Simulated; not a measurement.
MnS, single run

Run with:

```bash
dft run input.yaml --threads 1 --pin off --max-ram 2560MiB --backend cpu --events-out ev --progress --plain --runs-dir out
```

Input:

```yaml
crystal:
  lattice:
    - [5.3383814, 2.6691907, 2.6691907]
    - [2.6691907, 5.3383814, 2.6691907]
    - [2.6691907, 2.6691907, 5.3383814]
  atoms:
    - { symbol: Mn, position: [0.0, 0.0, 0.0], spin: 4.6 }
    - { symbol: Mn, position: [0.5, 0.5, 0.5], spin: -4.6 }
    - { symbol: S, position: [0.25, 0.25, 0.25] }
    - { symbol: S, position: [0.75, 0.75, 0.75] }
kpoints:
  mp_grid: { grid: [6, 6, 6], shift: [0, 0, 0] }
magnetization:
  spin_polarized: true
  initial_magnetization: 1
scf:
  occupations: { method: fermi_dirac }
  max_iter: 75
hamiltonian:
  pseudopotentials: { kind: paw }
  xc: r2scan
  hubbard:
    projectors: all-electron-ortho-atomic
    sites: [{ species: Mn, l: d, u_eff: 3.68 }]
basis:
  ecutwfc: 500
output:
  forces: true
  stress: true
  eigenvalues: true
```

Origin of the cell: a known structure type with other elements, at an estimated volume, so it need not be a known compound.

The smearing width isn't typed, so it takes its default of 0.1 eV.

Output (shortened):

```
basis.fft_grid_basis auto: the FFT boxes are laid along the combinations [[1, 0, -1], [0, 1, -1], [0, 0, 1]] of the cell's own vectors, 3.775, 3.775 and 6.538 Å long. The dense box has 30×30×48 points. […]
Mn: projections on atomic orbitals take those of the free atom [Ne] 3s2 3p6 3d5 4s2, of charge +0.00 (hamiltonian.pseudopotentials.projection_atoms); the dataset's partial waves leave at most […]
S: projections on atomic orbitals take those of the free atom [Ne] 3s2 3p4, of charge +0.00 (hamiltonian.pseudopotentials.projection_atoms); the dataset's partial waves leave at most 1.6e-7 o […]
Pseudopotentials: kind: paw
Pseudopotential: Mn, paw, valence charge 15, recommended cutoff 500 eV (meta_gga), Mn.paw
Pseudopotential: S, paw, valence charge 6, recommended cutoff 500 eV (meta_gga), S.paw
Functional definition: r2SCAN
  exchange = r2scan_x(k0 = k0, k1 = k1, a1 = a1)
  correlation = r2scan_c
Crystal: 4 atoms, lattice volume = 76.067 Å³
Basis set: ecut = 500 eV, 1901 PW (Γ), FFT grids on a1−a3, a2−a3, a3, exchange–correlation on 120×120×192 points (64 copies of the dense FFT grid, shifted against one another)
[… 12 lines left out …]
Initial density: superposition of atomic densities (chi_scale 0.1, normalization cell, long waves kept (reshape's long-wave potential 0.00 eV rms))
Starting moments: Σ|m| = 10.2 μB on 4 of 4 sites
Functional: x = r2scan, c = r2scan; τ floored in thin density (d = 2e-4 eV/Å³)
SCF iter   1: F=—  HF=-9621.074152 eV  Δρ=4.81e-2  dr2=3.43e0  dr2_τ=4.69e-2  dr2_m=5.25e-1  M=0.000 μB ∫|m|=9.567 μB
SCF iter   2: F=—  HF=-9621.687653 eV  Δρ=2.74e-2  dr2=8.66e-1  dr2_τ=2.68e-2  dr2_m=2.46e-1  M=0.000 μB ∫|m|=9.579 μB  defer=93  κ⁻¹=1.0e0(r=1)
SCF iter   3: F=—  HF=-9622.141698 eV  Δρ=1.48e-2  dr2=1.18e-1  dr2_τ=8.16e-3  dr2_m=1.02e-1  M=0.000 μB ∫|m|=9.609 μB  defer=93  κ⁻¹=6.8e-3(r=2)
SCF iter   4: F=—  HF=-9622.449091 eV  Δρ=9.34e-3  dr2=1.18e-2  dr2_τ=2.33e-3  dr2_m=5.43e-2  M=0.000 μB ∫|m|=9.615 μB  defer=194  κ⁻¹=6.2e-4(r=3)
[… 5 lines left out …]
SCF iter  10: F=—  HF=-9622.704814 eV  Δρ=2.27e-4  dr2=1.54e-5  dr2_τ=1.04e-6  dr2_m=3.10e-5  M=-0.000 μB ∫|m|=9.660 μB  defer=194  κ⁻¹=4.6e-4(r=3)
SCF iter  11: F=—  HF=-9622.704860 eV  Δρ=5.70e-5  dr2=3.82e-6  dr2_τ=5.77e-8  dr2_m=1.04e-6  M=-0.000 μB ∫|m|=9.661 μB  defer=194  κ⁻¹=3.3e-4(r=4)
SCF iter  12: F=—  HF=-9622.704861 eV  Δρ=3.28e-5  dr2=8.36e-7  dr2_τ=1.31e-8  dr2_m=3.16e-7  M=-0.000 μB ∫|m|=9.661 μB  defer=194  κ⁻¹=2.2e-5(r=5)
SCF iter  13: F=-9622.704862 eV  HF=-9622.704862 eV  Δρ=6.35e-6  dr2=3.79e-8  dr2_τ=1.16e-9  dr2_m=1.59e-8  M=-0.000 μB ∫|m|=9.661 μB
SCF 1 converged in 13 iterations: F = -9622.704862 eV  dr2 = 3.79e-8
this state was not tested for a lower state beside it, because the mixer in use, unlike msr1, does not test its closes by its own steps (another_mixer; see scf.mixing.algorithm and scf.lower_state_search)
SCF converged after 13 iterations
Magnetization: -0.0000 μB (21.0000 up, 21.0000 down)
Absolute magnetization: 9.6626 μB (∫|ρ↑−ρ↓|, with the PAW one-centre terms)
Spin contamination: 4.9761 ħ² per cell (⟨S²⟩ above its minimum at these occupations)
Per-site moments (μB) at R_I (Å): [(4.559448, 1.101041), (-4.559472, 1.101041), (4.431e-5, 1.101041), (4.431e-5, 1.101041)]
[… 26 lines left out …]
  atom   1  Mn    -0.000000     0.000000    -0.000000
  atom   2  Mn     0.000000    -0.000000     0.000000
  atom   3  S     -0.000016    -0.000016    -0.000016
  atom   4  S      0.000016     0.000016     0.000016
  max |Σ_I F_I| component: 0.00e0 eV/Å
--- Stress (GPa, compression-positive) ---
       -2.870408      -0.128282      -0.128282
       -0.128282      -2.870408      -0.128282
       -0.128282      -0.128282      -2.870408
  P = ⅓ Tr σ = -2.8704 GPa (-28.704 kbar)
Occupation matrices written to <dir>
```

Q: What went wrong?

A: It holds an impossible spin: `magnetization` typed as { spin_polarized: true, initial_magnetization: 1 }. The calculation finished and met its thresholds. It reached the result of a sound input all the same, in 13 SCF iterations against 12.

Time: 16 s on 1 thread of Intel(R) Xeon(R) 6975P-C (Granite Rapids), on a shared host, peak memory 0.8 GiB, from the program's own first density.
